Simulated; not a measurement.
Si₂W:
```cif
data_Si4W2
_chemical_formula_sum 'Si4 W2'
_space_group_name_H-M_alt 'I4/mmm'
_space_group_IT_number 139
_space_group_name_Hall '-I 4 2'
_cell_length_a 3.18577
_cell_length_b 3.18577
_cell_length_c 7.77246
_cell_angle_alpha 90.000
_cell_angle_beta 90.000
_cell_angle_gamma 90.000
loop_
_atom_site_label
_atom_site_type_symbol
_atom_site_symmetry_multiplicity
_atom_site_Wyckoff_symbol
_atom_site_fract_x
_atom_site_fract_y
_atom_site_fract_z
_atom_site_occupancy
Si1 Si 4 e 0.00000 0.00000 0.33469 1
W1 W 2 a 0.00000 0.00000 0.00000 1
```
(The calculation used a cell of 3 atoms; values per cell refer to that cell.)

Relaxed with LDA.

Task: Decompose the optical modes at the zone centre into irreducible representations, and say which are infrared and Raman allowed.

Result: Point group 4/mmm: Γ_opt = A1g + A2u + Eg + Eu. Infrared: A2u, Eu. Raman: A1g, Eg.

Task: Assign frequencies (DFPT, plane-wave PAW LDA).

Result: Eu 264, A2u 307, Eg 341, A1g 451 cm⁻¹.

The cell was relaxed with LDA under the symmetry of its start. The run is not spin-polarised. As this level gives no gap, phonon frequencies hold no LO–TO term and depend on the k-mesh and smearing (Fermi–Dirac, 0.1 eV here). Spin–orbit coupling is left out wherever it is not named.

Potentials: the earlier of the program's two PAW sets. The files were generated under PBE; for other functionals the program regenerates the frozen cores, and for LDA and PBEsol the local potential too.
